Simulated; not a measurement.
Space group Pn-3m, origin choice 1 (No. 224); a = b = c = 4.8090 Å, α = β = γ = 90.00°

```json
[
 {"atom": "C", "site": "2a", "symmetry": "-43m", "x": "0.0000", "y": "0.0000", "z": "0.0000"},
 {"atom": "C", "site": "8e", "symmetry": ".3m", "x": "0.1780", "y": "0.1780", "z": "0.1780"}
]
```

### Question
Decompose the zone-centre vibrations into irreducible representations and say which are IR or Raman active.

### Answer
Point group m-3m, 10 atoms in the primitive cell, 30 modes. Γ = A1g + Eg + T1g + 3T2g + A2u + Eu + 3T1u + T2u. Acoustic: T1u. IR active: 2T1u. Raman active: A1g + Eg + 3T2g. Silent: T1g + A2u + Eu + T2u. (Labels as in phonopy's character tables, standard setting.)

Cell and atoms are relaxed ones (r2SCAN, not spin-polarised, no dispersion term). This is a model phase: the elements were set into a structure type, and it need not exist. Analysis: spglib and pymatgen, 0.01 Å.
